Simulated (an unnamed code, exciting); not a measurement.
# LuAl3: programs and potentials compared

```
CELL_PARAMETERS angstrom
4.16854 0.00000 0.00000
0.00000 4.16854 0.00000
0.00000 0.00000 4.16854
ATOMIC_POSITIONS crystal
Lu 0.00000 0.00000 0.00000
Al 0.50000 0.00000 0.50000
Al 0.50000 0.50000 0.00000
Al 0.00000 0.50000 0.50000
```

The cell comes from a database or a generator and needn't be the stable form of this composition.

Alike in all runs: task equation of state; functional PBEsol; k mesh 7 × 7 × 7; occupations fermi-dirac, width 0.05 eV; no spin polarisation; no spin-orbit coupling.

```csv
program and potentials,plane-wave cutoff (eV),notes,equilibrium volume (Å³/atom),bulk modulus (GPa)
"unnamed code, unnamed-code PAW",420,"potentials made for PBE, which the unnamed code adapts in part",17.78,86.8
"unnamed code, all-electron LAPW, scalar-relativistic",-,-,17.78,86.6
"exciting, all-electron LAPW+lo, shipped species files, valence relativity iora*",-,-,17.78,86.3
```

All agree on the equilibrium volume. The bulk modulus spans 86.3 (exciting, all-electron LAPW+lo, shipped species files, valence relativity iora*) to 86.8 GPa (unnamed code, unnamed-code PAW), with all-electron results at 86.3 to 86.6. For a metal such a mesh isn't converged, which the comparison doesn't need.

Differences between rows come from potentials, basis sets and numerical settings, since the functional is the same but for its coding. Runs on potential files found faulty are left out.

Of two of the runs behind this (PBEsol equation of state; inputs of 4 atoms), the shorter took 15 s of wall time and the longer 46 s, on 1 to 2 threads of Arm Neoverse V2 or Intel Xeon at 2.3 GHz. The hosts were shared, and the unnamed code was a development build.
